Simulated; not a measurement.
Given:

Al:
```yaml
crystal:
  lattice:
    - [0.00000, 3.71484, 3.71484]
    - [3.71484, 0.00000, 3.71484]
    - [3.71484, 3.71484, 0.00000]
  atoms:
    - { symbol: Al, position: [0.75000, 0.75000, 0.75000] }
    - { symbol: Al, position: [0.50000, 0.50000, 0.50000] }
    - { symbol: Al, position: [0.12500, 0.62500, 0.12500] }
    - { symbol: Al, position: [0.12500, 0.12500, 0.12500] }
    - { symbol: Al, position: [0.62500, 0.12500, 0.12500] }
    - { symbol: Al, position: [0.12500, 0.12500, 0.62500] }
```

This is the PBEsol-relaxed structure.

### Question
All from PBEsol (plane waves, PAW), unless another level is named. Give the bulk modulus (Birch–Murnaghan fit).

### Answer
69.7 GPa.

### Question
Next, the highest zone-centre frequency?

### Answer
500 cm⁻¹.

### Question
And the elastic constants (relaxed ions, GPa)?

### Answer
C11 = 93.3, C12 = 58.6, C44 = 32.3.

Space group Fd-3m. The start of the workflow was typed in or built on a structure type; neither database checked (COD, Materials Project) lists it. It is not the phase usual at ambient conditions (space group No. 225). The cell was relaxed with PBEsol under the symmetry of its start. At this level the phase is dynamically unstable (imaginary phonons). As this level gives no gap, shear constants depend on the k-mesh and smearing (Fermi–Dirac, 0.1 eV here). As this level gives no gap, phonon frequencies hold no LO–TO term and depend on the k-mesh and smearing (Fermi–Dirac, 0.1 eV here).

Potentials: the earlier of the program's two PAW sets. The files were generated under PBE; for other functionals the program regenerates the frozen cores, and for LDA and PBEsol the local potential too.
